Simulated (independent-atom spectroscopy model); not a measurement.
Sr₇CaIr₂O₁₂: electron backscattering and penetration

Material: Sr₇CaIr₂O₁₂, density 6.188 g/cm³ (from a DFT-relaxed cell). Monte Carlo simulation with 6000 electron tracks, free-atom Dirac elastic cross sections and the Joy-Luo stopping power; no straggling, secondaries or channelling.

Input settings:

```yaml
task: "sem"
elements: ["Sr", "Ca", "Ir", "O"]
counts: [7, 1, 2, 12]
density: 6.188   # g/cm^3
beam_energy: [7, 20, 50]   # keV
tilt: 30   # deg
```

Beam tilt 30° from the normal.

| beam (keV) | backscatter coefficient | mean exit energy / beam energy | depth holding 99 % of tracks (nm) | median deposition depth (nm) | radius holding 90 % of exits (nm) |
| --- | --- | --- | --- | --- | --- |
| 7 | 0.39 | 0.72 | 270 | 80 | 150 |
| 20 | 0.39 | 0.73 | 1500 | 430 | 840 |
| 50 | 0.41 | 0.74 | 6700 | 1900 | 3900 |

Run: 2.3 s of CPU time on 1 thread of Intel(R) Xeon(R) Processor @ 2.60GHz (shared host), peak memory 0.87 GiB.
